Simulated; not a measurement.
**Ba2MgB6O12: Coordination and ¹⁷O quadrupole coupling**

Cell: a computed structure from the Materials Project (it need not be an observed phase), atoms as given.

Space group R-3:H (No. 148); a = 7.1494, c = 17.0625 Å, γ = 120.00°.

| site | Wyckoff | site symmetry | x | y | z |
| --- | --- | --- | --- | --- | --- |
| Ba | 6c | 3. | 0.0000 | 0.0000 | 0.7910 |
| Mg | 3a | -3. | 0.0000 | 0.0000 | 0.0000 |
| B | 18f | 1 | 0.2239 | 0.1673 | 0.4115 |
| O10 | 18f | 1 | 0.6737 | 0.1020 | 0.4125 |
| O16 | 18f | 1 | 0.0539 | 0.2151 | 0.4116 |

One atom of each set is listed; the run and its k-mesh use a cell of 21 atoms with edges of 7.03, 7.03, 7.03 Å.

Level of theory: DFT, r2SCAN, plane waves and PAW, scalar-relativistic, 500 eV cutoff, Γ-centred 4×4×4 k-points, Fermi–Dirac smearing 0.02 eV.

Q(¹⁷O) = -25.58 mb.

Q: Order the O environments from the weakest to the strongest quadrupole coupling.
A. O10: 1 B at 1.33 Å, 1 Mg at 2.15 Å, angle 122°; also 2 Ba at 2.78–2.94 Å
B. O16: 2 B at 1.41–1.42 Å, angle 124°; also 1 Ba at 2.93 Å

A: A (4.00 MHz, η = 0.36), B (4.91 MHz, η = 0.45).

At O16 V_zz runs parallel to the line that joins its two neighbours (within 1°). Like point charges on the first shell alone (each adding as 1/d³) would give the same order.

At this cell the principal stresses reach 5 GPa in size with r2SCAN, which can matter for small gradients. The largest force is 0.4 eV/Å, so the atoms aren't at the calculated equilibrium and relaxing them would move these values.

Time and hardware: the run behind this (21 atoms in its input) took 81 s (wall time) on one thread of Arm Neoverse V1. Launch command: `dft run input.yaml --threads 1 --pin off --max-ram 2560MiB --backend cpu --events-out ev --progress --plain --runs-dir out`. The host was shared with other jobs. The program was a development build.
